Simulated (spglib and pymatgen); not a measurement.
Film: KMnF3, Pm-3m (No. 221), a = b = c = 4.1827 Å, α = β = γ = 90.00°.

Substrate: MgO, Fm-3m (No. 225), a = b = c = 4.1940 Å, α = β = γ = 90.00°; face (001).

Problem. How well do low-index faces of KMnF3 match MgO (001)? Give a small common cell within about 3 % in length and 1 % in angle.

Solution. This is not unique; one that fits is lattice matching after Zur and McGill, cells up to 250 Å², about 3 % in length and 1 % in angle, strain as put on the film; geometry alone, chemistry at the interface ignored.

```json
[
 {"film face": "(001)", "film meshes": "1", "substrate meshes": "2", "area (Å²)": "17.6", "side 1 (Å)": "4.19", "side 2 (Å)": "4.19", "angle (°)": "90.0", "strain 1 (%)": "+0.3", "strain 2 (%)": "+0.3"},
 {"film face": "(110)", "film meshes": "5", "substrate meshes": "14", "area (Å²)": "123.1", "side 1 (Å)": "4.19", "side 2 (Å)": "29.36", "angle (°)": "90.0", "strain 1 (%)": "+0.3", "strain 2 (%)": "-0.7"},
 {"film face": "(111)", "film meshes": "4", "substrate meshes": "14", "area (Å²)": "123.1", "side 1 (Å)": "5.93", "side 2 (Å)": "20.76", "angle (°)": "90.0", "strain 1 (%)": "+0.3", "strain 2 (%)": "+1.3"},
 {"film face": "(211)", "film meshes": "2", "substrate meshes": "10", "area (Å²)": "87.9", "side 1 (Å)": "5.93", "side 2 (Å)": "14.83", "angle (°)": "90.0", "strain 1 (%)": "+0.3", "strain 2 (%)": "+2.3"}
]
```

MgO: Structure: Materials Project mp-1265, relaxed with DFT.

Structure: Materials Project mp-555123, relaxed with DFT. Worked out with spglib and pymatgen to 0.01 Å.
